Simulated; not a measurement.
KNbO$_{3}$ (cubic perovskite)

```
KNbO3
1.0
    4.02640     0.00000     0.00000
    0.00000     4.02640     0.00000
    0.00000     0.00000     4.02640
K Nb O
1 1 3
Cartesian
  0.00000   0.00000   0.00000
  2.01320   2.01320   2.01320
  0.00000   2.01320   2.01320
  2.01320   2.01320   0.00000
  2.01320   0.00000   2.01320
```

In each cell atom 1 (K, nearest neighbour O at 2.847 Å; its periodic images, 4.0 Å or more away, move with it) moves by s·(0.707, 0.707, 0.000) (along Cartesian [110]), the rest being held.

Method: PBE (plane waves to 420 eV, PAW, scalar-relativistic). k mesh 7×7×7 (Γ-centred), Fermi-Dirac smearing 0.05 eV. Energies are smeared free energies. KNbO3 is run without spin polarisation. KNbO3 was relaxed with its symmetry unable to fall. This is a high-temperature form of KNbO3. The zero of ΔE is the undisplaced structure.

```tsv
s (Å)	ΔE (meV/cell)
-0.570	withheld
-0.456	444
-0.342	233
-0.228	98
-0.114	24
0.000	0
0.114	24
0.228	98
0.342	233
0.456	444
0.570	withheld
```

**Question.** Fit an even polynomial form (powers 2, 4) to the given rows and predict ΔE at s = 0.570.

**Answer.** Least squares on the 9 given rows: ΔE = (1806)·s² + (1582)·s⁴, in meV/cell with s in Å; root-mean-square residual 0.2 meV/cell. At 0.570 the fit gives 754 meV/cell; the calculation gives 757 meV/cell, so the extrapolation is off by -3 (-0.4 %). The quadratic term alone would give 587 meV/cell.

(For displaced atoms, the force is minus the slope of the energy, and its curvature is a force constant, which sets phonon frequencies.)
